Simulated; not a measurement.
Input:

Input:
```yaml
crystal:
  lattice:
    - [-2.1592400425, 2.1592400425, 5.4615372059]
    - [2.1592400425, -2.1592400425, 5.4615372059]
    - [2.1592400425, 2.1592400425, -5.4615372059]
  atoms:
    - { symbol: Ag, position: [0.75, 0.25, 0.5] }
    - { symbol: Ag, position: [0.25, 0.75, 0.5] }
    - { symbol: Ge, position: [0.3903122623, 0.3903122623, 0.0] }
    - { symbol: Ge, position: [0.6096877377, 0.6096877377, 0.0] }
    - { symbol: Ca, position: [0.0, 0.0, 0.0] }
kpoints:
  mp_grid: { grid: [13, 13, 13] }
  band_path:
    path:
      - [[0.0, 0.0, 0.0], [0.0, 0.0, 0.5], [0.25, 0.25, 0.25], [0.0, 0.5, 0.0], [0.0, 0.0, 0.0], [0.5, 0.5, -0.5], [0.2890761769, 0.7109238231, -0.2890761769]]  # Γ-X-P-N-Γ-M-S
      - [[-0.2890761769, 0.2890761769, 0.2890761769], [0.0, 0.0, 0.0]]  # S_0-Γ
      - [[0.0, 0.0, 0.5], [-0.0781523537, 0.0781523537, 0.5]]  # X-R
      - [[0.5, 0.5, -0.0781523537], [0.5, 0.5, -0.5]]  # G-M
    npoints: 12
hamiltonian:
  xc: r2scan
  pseudopotentials: { kind: paw }
scf:
  n_extra_bands: 10
  convergence: { dr2_threshold: 0.0000000001 }
  occupations: { method: gaussian, width: 0.05 }
checkpoint: { write: metal.run }
output:
  forces: true
  stress: true
  eigenvalues: true
  cutoff_correction: 700 eV
  dos:
    e_range: [-15.0, 12.0]
    de: 0.05
    nscf_kmesh: { grid: [20, 20, 20] }
    projected: { site_lists: { cell: [Ag, Ca, Ge] } }
```

Output (shortened):

```
basis.fft_grid_basis auto: the FFT boxes are laid along the combinations [[1, 0, 1], [0, 1, 1], [0, 0, 1]] of the cell's own vectors, 4.318, 4.318 and 6.257 Å …
Pseudopotential: Ag, paw, valence charge 19
Pseudopotential: Ge, paw, valence charge 14
Pseudopotential: Ca, paw, valence charge 10
Functional definition: r2SCAN
Crystal: 5 atoms, lattice volume = 101.854 Å³
Basis set: ecut = 500 eV, 2571 PW (Γ), FFT grids on a1+a3, a2+a3, a3, exchange–correlation on 128×128×192 points (64 copies of the dense FFT grid, shifted against one another)
Bands: 48, of which v1, the nominal top of the filled ones, is band 38 counted from 1 (37 counted from 0)
Symmetry: 16 space group operations
Space group: I4/mmm (ITA 139), of the structure as read, at distance tolerance 4.7e-5 Å
k-points: 196 of 2197
SCF iter   1: F=—  HF=-25636.947604 eV  |F-HF|=—  |Δ(HF+E_count)|=         —  Δρ=8.56e-3  dr2=9.98e-2  dr2_τ=8.41e-3  ethr=1.77e-3  ⟨swp⟩=7.0  Hψ=38404  notcnv=0  defer=148
preconditioner: auto → Kerker (q_TF=auto, 2.598 Å⁻¹)
SCF iter   2: F=—  HF=-25636.986371 eV  |F-HF|=—  |Δ(HF+E_count)|=   3.88e-2  Δρ=4.15e-3  dr2=3.05e-2  dr2_τ=1.01e-3  ethr=1.31e-4  ⟨swp⟩=2.2  Hψ=18084  notcnv=0  defer=582
SCF iter   3: F=—  HF=-25636.982195 eV  |F-HF|=—  |Δ(HF+E_count)|=   4.18e-3  Δρ=2.01e-3  dr2=1.00e-2  dr2_τ=1.21e-4  ethr=4.01e-5  ⟨swp⟩=2.0  Hψ=10415  notcnv=0  defer=582
SCF iter   4: F=—  HF=-25636.980122 eV  |F-HF|=—  |Δ(HF+E_count)|=   2.07e-3  Δρ=6.76e-4  dr2=7.88e-4  dr2_τ=3.46e-5  ethr=1.32e-5  ⟨swp⟩=2.2  Hψ=13775  notcnv=0  defer=582
SCF iter   5: F=—  HF=-25636.980024 eV  |F-HF|=—  |Δ(HF+E_count)|=   9.84e-5  Δρ=3.03e-4  dr2=1.14e-4  dr2_τ=4.37e-6  ethr=1.04e-6  ⟨swp⟩=2.0  Hψ=14497  notcnv=0  defer=582
SCF iter   6: F=—  HF=-25636.980015 eV  |F-HF|=—  |Δ(HF+E_count)|=   9.06e-6  Δρ=1.12e-4  dr2=1.43e-5  dr2_τ=7.61e-7  ethr=1.50e-7  ⟨swp⟩=2.0  Hψ=14505  notcnv=0  defer=582
SCF iter   7: F=—  HF=-25636.980021 eV  |F-HF|=—  |Δ(HF+E_count)|=   5.86e-6  Δρ=3.15e-5  dr2=1.46e-6  dr2_τ=4.53e-8  ethr=1.89e-8  ⟨swp⟩=2.0  Hψ=14690  notcnv=0  defer=582
SCF iter   8: F=—  HF=-25636.980027 eV  |F-HF|=—  |Δ(HF+E_count)|=   5.78e-6  Δρ=9.16e-6  dr2=8.58e-8  dr2_τ=8.24e-9  ethr=1.92e-9  ⟨swp⟩=2.0  Hψ=13088  notcnv=0  defer=582
SCF iter  11: F=-25636.980027 eV  HF=-25636.980027 eV  |F-HF|=7.28e-12  |Δ(HF+E_count)|=  5.17e-10  Δρ=1.95e-7  dr2=6.69e-11  dr2_τ=8.55e-13  ethr=1.00e-12  ⟨swp⟩=9.9  Hψ=39637  notcnv=0
SCF 1 converged in 11 iterations: F = -25636.980027 eV  dr2 = 6.69e-11
NSCF: frozen V_eff on 112 k-points
NSCF: frozen V_eff on 641 k-points
SCF converged after 11 iterations
Free energy (F): -25636.980027 eV
Harris-Foulkes:  -25636.980027 eV  (|F-HF|=7.28e-12)
Internal energy: -25636.977847 eV  (E = F + TS)
E sigma→0 (E₀):  -25636.978937 eV
Entropy (-TS):   -0.002180 eV (-0.436 meV/atom)
Estimated correction to a cutoff of 700 eV: -0.006900 eV
Fermi energy:    11.877451 eV
--- Per-component energies (eV) ---
  E_band       = -1047.207849
  E_kinetic    = 1554.851967
  E_local      = -11245.716428  (includes V_loc(G=0)·N_el)
  E_nonlocal   = 1062.798313
  E_hartree    = 4971.808161
  E_xc         = -632.950044
  E_vxc        = -858.328315  (∫ρ·V_xc dr)
  E_paw        = -12774.059552  (= ΣΔE_a)
  E_vpaw       = -1562.442191  (= ΣTr[D̂ρ^β])
  E_aug_tail   = 0.000142  (compensation charges beyond the density's cutoff)
  E_vtau       = 58.012394  (kinetic-family band-sum trace: ∫τ·v_τ [+ j·A + Jᵃ·Aᵃ] dr)
  E_ewald      = -8570.299587
  E_core_change = -3.410818  (= ΣΔE_core)
  E_smearing   = -0.002180  (= −TS)
  E_closure    = 0.000000  (closes the sum)
  Σ components = -25636.980027   (vs F -25636.980027, Δ=0.00e0)
  [band-id]    e_kinetic+e_local+e_nonlocal+2·e_hartree+e_vxc+e_vpaw+e_augmentation_tail+e_vtau = -1047.207797   (vs E_band -1047.207849, Δ=5.19e-5)
--- Forces (eV/Å), atoms counted from 1 ---
  atom   1  Ag     0.00000000     0.00000000     0.00000000
  atom   2  Ag     0.00000000     0.00000000     0.00000000
  atom   3  Ge     0.00000000     0.00000000    -0.00033470
  atom   4  Ge     0.00000000     0.00000000     0.00033470
  atom   5  Ca     0.00000000     0.00000000     0.00000000
  max |Σ_I F_I| component: 3.47e-17 eV/Å
--- Stress (GPa, compression-positive) ---
       -0.003587       0.000000       0.000000
        0.000000      -0.003587       0.000000
        0.000000       0.000000       0.000070
  P = ⅓ Tr σ = -0.0024 GPa (-0.024 kbar)
--- Band table (eV; the first three rows and the last of 196) ---
  k-point 0: bands = ["-83.1325", "-83.1272", "-45.7503", "-45.7503", "-45.7444", "-45.7361", "-45.7078", "-45.7078", "-31.0745", "-13.1597", "-13.0542", "-13.0542", "-12.9778", "-12.9717", "-12.9639", "-12.9546", "-12.9368", "-12.9368", "-12.8735", …
  k-point 1: bands = ["-83.1324", "-83.1274", "-45.7505", "-45.7477", "-45.7442", "-45.7364", "-45.7105", "-45.7076", "-31.0744", "-13.1597", "-13.0543", "-13.0542", "-12.9776", "-12.9721", "-12.9637", "-12.9547", "-12.9369", "-12.9368", "-12.8732", …
  k-point 2: bands = ["-83.1319", "-83.1278", "-45.7512", "-45.7435", "-45.7403", "-45.7370", "-45.7180", "-45.7070", "-31.0740", "-13.1595", "-13.0545", "-13.0541", "-12.9772", "-12.9730", "-12.9630", "-12.9551", "-12.9372", "-12.9367", "-12.8726", …
  k-point 195: bands = ["-83.1324", "-83.1273", "-45.7497", "-45.7497", "-45.7443", "-45.7362", "-45.7084", "-45.7084", "-31.0744", "-13.1599", "-13.0548", "-13.0547", "-12.9796", "-12.9704", "-12.9620", "-12.9562", "-12.9363", "-12.9362", "-12.8728", …
```

Cost: very roughly 7 core-minutes on shared cores.

The workflow started from an entry of the Crystallography Open Database (COD). Whether it is the stable phase at ambient conditions was not checked. Symmetry was held in the r²SCAN relaxation; its stability against distortions is not shown here. No spin polarisation was allowed. Spin–orbit coupling is left out wherever it is not named.

Potentials: the later of the program's two PAW sets.

The program is a plane-wave DFT code.
